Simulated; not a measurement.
A starting guess for SnC:

```yaml
crystal:
  lattice:
    - [0.00000, 2.55000, 2.55000]
    - [2.55000, 0.00000, 2.55000]
    - [2.55000, 2.55000, 0.00000]
  atoms:
    - { symbol: Sn, position: [0.00000, 0.00000, 0.00000] }
    - { symbol: C, position: [0.25000, 0.25000, 0.25000] }
```

### Question
What pressure does plane-wave PAW PBE find here?

### Answer
-0.9 GPa.

### Question
Cell and atoms are relaxed under the start's symmetry. What changes?

### Answer
The volume shrinks by 0.8 % and the energy changes by 0 meV/atom; space group F-43m. Structure at the end of this first relaxation, on an 8×8×8 k-mesh:
```yaml
crystal:
  lattice:
    - [0.00000, 2.54360, 2.54360]
    - [2.54360, 0.00000, 2.54360]
    - [2.54360, 2.54360, 0.00000]
  atoms:
    - { symbol: Sn, position: [0.00000, 0.00000, 0.00000] }
    - { symbol: C, position: [0.25000, 0.25000, 0.25000] }
```

The start of the workflow was typed in or built on a structure type; neither database checked (COD, Materials Project) lists it. It is a hypothetical zincblende cell. The PBE relaxation kept the symmetry of its start; its stability against distortions is not shown here. Its formation energy is positive at this level, so it is unstable against separation into the elements. Spin–orbit coupling is left out wherever it is not named.

Potentials: the later of the program's two PAW sets.
